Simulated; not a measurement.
MnPt3:
```
CELL_PARAMETERS angstrom
      3.87324     0.00000     0.00000
      0.00000     3.87324     0.00000
      0.00000     0.00000     3.87324
ATOMIC_POSITIONS crystal
  Mn 0.00000 0.00000 0.00000
  Pt 0.00000 0.50000 0.50000
  Pt 0.50000 0.00000 0.50000
  Pt 0.50000 0.50000 0.00000
```
The run started spin-polarised and ended ferromagnetic.

Relaxed with PBEsol.

Q: Which orbitals make up the states near the Fermi level in plane-wave PAW PBEsol?

A: Within 0.5 eV of the Fermi level: Pt 5d 72 %, Mn 3d 20 %. Projections are on Löwdin-orthogonalised atomic valence shells; empty p or d shells of many metals are not among them.

Q: Tabulate the density of states.

A: States/eV per cell of 4 atoms, in 0.25 eV bins, energy from the Fermi level.

| E (eV) | total | Pt 5d | Mn 3d | Pt 6s |
|---|---|---|---|---|
| -7.85 | 0.67 | 0.09 | 0.00 | 0.49 |
| -7.60 | 0.86 | 0.16 | 0.01 | 0.61 |
| -7.35 | 0.95 | 0.24 | 0.02 | 0.62 |
| -7.10 | 1.41 | 0.61 | 0.06 | 0.68 |
| -6.85 | 1.73 | 1.03 | 0.07 | 0.55 |
| -6.60 | 2.24 | 1.41 | 0.11 | 0.52 |
| -6.35 | 3.80 | 2.44 | 0.24 | 0.76 |
| -6.10 | 5.66 | 3.99 | 0.37 | 0.91 |
| -5.85 | 6.37 | 5.10 | 0.41 | 0.63 |
| -5.60 | 5.89 | 5.06 | 0.35 | 0.33 |
| -5.35 | 4.98 | 4.34 | 0.30 | 0.21 |
| -5.10 | 4.60 | 4.03 | 0.29 | 0.16 |
| -4.85 | 3.91 | 3.42 | 0.25 | 0.12 |
| -4.60 | 4.15 | 3.59 | 0.30 | 0.15 |
| -4.35 | 5.47 | 4.63 | 0.53 | 0.16 |
| -4.10 | 5.59 | 4.80 | 0.43 | 0.19 |
| -3.85 | 6.36 | 5.34 | 0.51 | 0.30 |
| -3.60 | 5.42 | 4.39 | 0.51 | 0.30 |
| -3.35 | 5.98 | 4.33 | 1.19 | 0.25 |
| -3.10 | 5.94 | 4.11 | 1.43 | 0.22 |
| -2.85 | 5.70 | 4.08 | 1.17 | 0.24 |
| -2.60 | 6.44 | 4.54 | 1.44 | 0.23 |
| -2.35 | 5.93 | 4.26 | 1.25 | 0.21 |
| -2.10 | 6.08 | 4.41 | 1.29 | 0.19 |
| -1.85 | 6.61 | 4.78 | 1.47 | 0.15 |
| -1.60 | 5.86 | 3.93 | 1.60 | 0.13 |
| -1.35 | 4.19 | 2.82 | 1.08 | 0.11 |
| -1.10 | 4.82 | 3.29 | 1.10 | 0.13 |
| -0.85 | 4.81 | 3.07 | 1.17 | 0.17 |
| -0.60 | 5.06 | 3.09 | 1.53 | 0.12 |
| -0.35 | 5.15 | 3.27 | 1.62 | 0.11 |
| -0.10 | 3.28 | 2.58 | 0.48 | 0.10 |
| 0.15 | 2.90 | 2.41 | 0.23 | 0.13 |
| 0.40 | 1.80 | 1.39 | 0.17 | 0.13 |
| 0.65 | 1.03 | 0.60 | 0.14 | 0.14 |
| 0.90 | 0.90 | 0.29 | 0.27 | 0.13 |
| 1.15 | 3.17 | 0.68 | 1.86 | 0.23 |
| 1.40 | 5.25 | 0.92 | 3.73 | 0.19 |
| 1.65 | 4.53 | 0.92 | 3.07 | 0.25 |
| 1.90 | 4.24 | 1.16 | 2.39 | 0.39 |
| 2.15 | 2.81 | 0.71 | 1.35 | 0.45 |
| 2.40 | 1.94 | 0.43 | 0.88 | 0.33 |
| 2.65 | 1.28 | 0.27 | 0.41 | 0.27 |
| 2.90 | 0.92 | 0.18 | 0.19 | 0.22 |
| 3.15 | 0.89 | 0.15 | 0.19 | 0.20 |
| 3.40 | 1.36 | 0.18 | 0.42 | 0.27 |
| 3.65 | 1.41 | 0.18 | 0.36 | 0.30 |
| 3.90 | 1.18 | 0.14 | 0.23 | 0.28 |
| 4.15 | 1.06 | 0.12 | 0.16 | 0.25 |
| 4.40 | 1.01 | 0.10 | 0.13 | 0.24 |
| 4.65 | 0.94 | 0.09 | 0.10 | 0.23 |

Space group Pm-3m (Cu3Au type). The workflow started from a Materials Project entry (that database holds measured and hypothetical structures alike); the Crystallography Open Database files this formula in space group No. 221, but the cells were not matched. Its standing as an ambient phase is unchecked. The PBEsol relaxation kept the symmetry of its start; its stability against distortions is not shown here. Spin order of the final state: ferromagnetic, chosen from 4 collinear starts compared on coarse meshes (ties went to the first, and starts can fall back to one state), not a proven ground state. Scalar-relativistic: spin–orbit coupling is off unless named, which matters more the heavier the elements.

Potentials: the later of the program's two PAW sets.
